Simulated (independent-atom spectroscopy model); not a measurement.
**Neutron scattering length density of K₂CoSe₂O₆**

Material: K₂CoSe₂O₆, density 3.791 g/cm³ (from a DFT-relaxed cell). Calculated from tabulated bound coherent scattering lengths (real part) and cross sections, with absorption scaled as 1/v; nuclear scattering only.

Wavelength 2.36 Å.

- Scattering length density: 3.54 × 10⁻⁶ Å⁻²
- Critical q: 0.0133 Å⁻¹
- Absorption coefficient: 0.496 cm⁻¹
- Incoherent coefficient: 0.0349 cm⁻¹
- N × coherent cross section (no crystal structure): 0.266 cm⁻¹
- 1/e length, absorption and incoherent: 18.8 mm
- X-ray scattering length density at Cu Kα (rₑNΣf₁, Henke): 29.3 × 10⁻⁶ Å⁻²
